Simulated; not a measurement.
Input file for the unnamed code:

Unnamed-code input:
```yaml
crystal:
  lattice:
    - [1.5005000493, -6.9444276071, 0.0]
    - [1.5005000493, 6.9444276071, 0.0]
    - [0.0, 0.0, 2.9683162638]
  atoms:
    - { symbol: Al, position: [0.6913523839, 0.3086476161, 0.75] }
    - { symbol: Al, position: [0.3086476161, 0.6913523839, 0.25] }
    - { symbol: B, position: [0.4676226787, 0.5323773213, 0.25] }
    - { symbol: B, position: [0.5323773213, 0.4676226787, 0.75] }
    - { symbol: Cr, position: [0.0838911149, 0.9161088851, 0.25] }
    - { symbol: Cr, position: [0.9161088851, 0.0838911149, 0.75] }
kpoints:
  mp_grid: { grid: [14, 14, 14] }
basis: { xc_grid: 2 }
hamiltonian:
  xc: pbe
  pseudopotentials: { paw: { folder: ./paw }, kind: paw }
scf:
  occupations: { method: gaussian, width: 0.05 }
relax:
  f_tol: 0.01
  max_steps: 60
  cell: { stress_tol: 0.03 }
output: { eigenvalues: true }
```

Output (shortened):

```
Relaxation: its limit of steps is 60 (relax.max_steps)
basis.fft_grid_basis auto: the FFT boxes are laid along the combinations [[1, 1, 0], [0, 1, 0], [0, 0, 1]] of the cell's own vectors, 3.001, 7.105 and 2.968 Å …
Pseudopotentials: kind: paw
Pseudopotential: Al, paw, valence charge 3
Pseudopotential: B, paw, valence charge 3
Pseudopotential: Cr, paw, valence charge 14
Functional definition: PBE
Crystal: 6 atoms, lattice volume = 61.860 Å³
Basis set: ecut = 420 eV, 1159 PW (Γ), FFT grids on a1+a2, a2, a3, exchange–correlation on 48×96×40 points (8 copies of the dense FFT grid, shifted against one another)
Bands: 26, of which v1, the nominal top of the filled ones, is band 20 counted from 1 (19 counted from 0)
Symmetry: 8 space group operations
Space group: Cmcm (ITA 63), of the structure as read, at distance tolerance 4.0e-5 Å
k-points: 456 of 2744
Initial density: superposition of atomic densities (chi_scale 0.1, normalization cell, long waves kept (reshape's long-wave potential 0.21 eV rms))
Initial wavefunctions: pseudopotential atomic-orbital guess
Eigensolver: davidson
Functional: x = pbe(κ = 0.804, μ = 0.2195149727645171), c = pbe(β = 0.06672455060314922)
all-band conjugate gradients solve this SCF's bands
SCF 1 converged in 9 iterations: F = -8144.605596 eV  dr2 = 1.13e-8
relax step   1: F+E_penalty+E_count = -8144.60559640 eV  Δ(F+E_penalty+E_count) = +0.000e0 eV  max|allowed force component| = 2.129e-2 eV/Å  Δτ_max = 0.0000 Å  P = -0.007 GPa  Ω = 61.860 Å³  (9 SCF iters, dr2 threshold 1.00e-7 eV, accepted)
density extrapolation: transplant  |δρ|_rms = 5.936e-2 e/Å³  SAD shift = 1.090e-3 e/Å³
Crystal: 6 atoms, lattice volume = 61.859 Å³
Basis set: ecut = 420 eV, 1163 PW (Γ), FFT grids on a1+a2, a2, a3, exchange–correlation on 48×96×40 points (8 copies of the dense FFT grid, shifted against one another)
Initial density: handed on by an earlier stage of this run
Initial wavefunctions: those handed on with the density
SCF 2 converged in 6 iterations: F = -8144.605636 eV  dr2 = 2.77e-11
relax step   2: F+E_penalty+E_count = -8144.60563628 eV  Δ(F+E_penalty+E_count) = -3.988e-5 eV  max|allowed force component| = 1.223e-2 eV/Å  Δτ_max = 0.0003 Å  P =  0.000 GPa  Ω = 61.859 Å³  energy of the carried Pulay correction = +7.488e-7 eV  (6 SCF …
density extrapolation: transplant  |δρ|_rms = 5.937e-2 e/Å³  SAD shift = 5.178e-4 e/Å³
Crystal: 6 atoms, lattice volume = 61.862 Å³
SCF 3 converged in 6 iterations: F = -8144.605642 eV  dr2 = 3.13e-12
relax step   3: F+E_penalty+E_count = -8144.60564239 eV  Δ(F+E_penalty+E_count) = -6.116e-6 eV  max|allowed force component| = 4.080e-3 eV/Å  Δτ_max = 0.0004 Å  P = -0.002 GPa  Ω = 61.862 Å³  energy of the carried Pulay correction = -8.262e-7 eV  (6 SCF …
Crystal: 6 atoms, lattice volume = 61.862 Å³
Initial wavefunctions: pseudopotential atomic-orbital guess (no wavefunctions were taken with the density)
SCF 4 converged in 10 iterations: F = -8144.605641 eV  dr2 = 5.23e-18
relax step   4: F+E_penalty+E_count = -8144.60564068 eV  Δ(F+E_penalty+E_count) = +1.716e-6 eV  max|allowed force component| = 4.079e-3 eV/Å  Δτ_max = 0.0000 Å  P = -0.002 GPa  Ω = 61.862 Å³  stress off target by 1.50e-2 GPa  SCF on the basis re-selected at …
SCF converged after 10 iterations
Stability not checked: this state was not tested for a lower state beside it, because too few of the mixer's solves of this state at the end of the SCF gave a …
Free energy (F): -8144.605641 eV
Harris-Foulkes:  -8144.605641 eV  (|F-HF|=1.82e-12)
Internal energy: -8144.602786 eV  (E = F + TS)
E sigma→0 (E₀):  -8144.604214 eV
Entropy (-TS):   -0.002854 eV (-0.476 meV/atom)
Fermi energy:    14.259250 eV
--- Per-component energies (eV) ---
  E_band       = -343.155619
  E_kinetic    = 761.316337
  E_local      = -4297.560770  (includes V_loc(G=0)·N_el)
  E_nonlocal   = 119.538888
  E_hartree    = 2032.462773
  E_xc         = -377.973636
  E_vxc        = -437.507656  (∫ρ·V_xc dr)
  E_paw        = -3533.982859  (= ΣΔE_a)
  E_vpaw       = -553.869712  (= ΣTr[D̂ρ^β])
  E_aug_tail   = 0.001747  (compensation charges beyond the density's cutoff)
  E_ewald      = -2848.405268
  E_smearing   = -0.002854  (= −TS)
  E_closure    = 0.000000  (closes the sum)
  Σ components = -8144.605641   (vs F -8144.605641, Δ=0.00e0)
--- Forces (eV/Å), atoms counted from 1 ---
  atom   1  Al     0.00000000     0.00019001     0.00000000
  atom   2  Al     0.00000000    -0.00019001     0.00000000
  atom   3  B      0.00000000    -0.00407931     0.00000000
  atom   4  B      0.00000000     0.00407931     0.00000000
  atom   5  Cr     0.00000000     0.00112248     0.00000000
  atom   6  Cr     0.00000000    -0.00112248     0.00000000
  max |Σ_I F_I| component: 2.17e-19 eV/Å
--- Stress (GPa, compression-positive) ---
       -0.003650       0.000000       0.000000
        0.000000      -0.014993       0.000000
        0.000000       0.000000       0.011336
  P = ⅓ Tr σ = -0.0024 GPa (-0.024 kbar)
  The stress holds the Pulay correction. Without it, at fixed plane waves, as pw.x and ABINIT print it: P = -0.1078 GPa
  The stress includes an estimate of the error left by incomplete SCF convergence (largest component 0.0000 GPa).
--- Band table (eV; the first three rows and the last of 456) ---
  k-point 0: bands = ["-57.5044", "-57.4793", "-28.9298", "-28.8829", "-28.8486", "-28.8313", "-28.8197", "-28.7613", "1.0168", "4.2210", "4.9287", "10.4519", "10.5399", "10.9043", "11.0074", "11.5076", "11.6378", "14.0228", "14.1673", "14.5003", "14.6002", …
  k-point 1: bands = ["-57.5036", "-57.4791", "-28.9292", "-28.8897", "-28.8476", "-28.8359", "-28.8194", "-28.7614", "1.0911", "4.2931", "5.0128", "9.9786", "10.4783", "10.9160", "11.2459", "11.6535", "11.6884", "13.8129", "14.2363", "14.3744", "14.5214", …
  k-point 2: bands = ["-57.5013", "-57.4786", "-28.9293", "-28.9081", "-28.8467", "-28.8447", "-28.8187", "-28.7624", "1.3122", "4.5091", "5.2620", "9.0950", "10.5423", "10.9475", "11.3640", "11.6847", "11.9849", "13.4022", "14.1326", "14.2879", "14.3055", …
  k-point 455: bands = ["-57.4816", "-57.4816", "-29.0005", "-29.0005", "-28.8214", "-28.8214", "-28.8105", "-28.8105", "4.3584", "4.3584", "6.9660", "6.9660", "10.0559", "10.0559", "11.0102", "11.0102", "11.4098", "11.4098", "14.0393", "14.0393", "14.5094", …
  band table: 26 of 26 bands, residual norms ≤ 1.0e-3 eV
--- Relaxed structure (3 steps of the walk, 3 accepted, 1 SCFs on fresh bases) ---
  F+E_penalty+E_count = -8144.60564068 eV   max|allowed force component| = 4.079e-3 eV/Å   (the final SCF, on the basis selected at the relaxed cell)
to start a new deck from the relaxed geometry:
  cell:  # Å, volume = 61.8616 Å³
    - [1.5008632074714103, -6.946737706600044, 0.0]
    - [1.5008632074714103, 6.946737706600044, 0.0]
    - [0.0, 0.0, 2.966671408895155]
  atoms:
    - { symbol: Al, position: [0.6913484147850407, 0.3086515852149593, 0.7499999999999999] }
    - { symbol: Al, position: [0.3086515852149593, 0.6913484147850407, 0.25] }
    - { symbol: B, position: [0.46767140474572055, 0.5323285952542797, 0.25] }
    - { symbol: B, position: [0.5323285952542797, 0.46767140474572055, 0.7499999999999999] }
    - { symbol: Cr, position: [0.08391664480348715, 0.9160833551965128, 0.25] }
    - { symbol: Cr, position: [0.9160833551965128, 0.08391664480348715, 0.7499999999999999] }
```

Cost: around 5 core-minutes (rough) on shared cores.

The start of the workflow was typed in or built on a structure type; neither database checked (COD, Materials Project) lists it. Whether it is the stable phase at ambient conditions was not checked. The PBE relaxation kept the symmetry of its start; its stability against distortions is not shown here. The run is not spin-polarised.

Potentials: the earlier of the program's two PAW sets.

The unnamed code is a plane-wave DFT program.
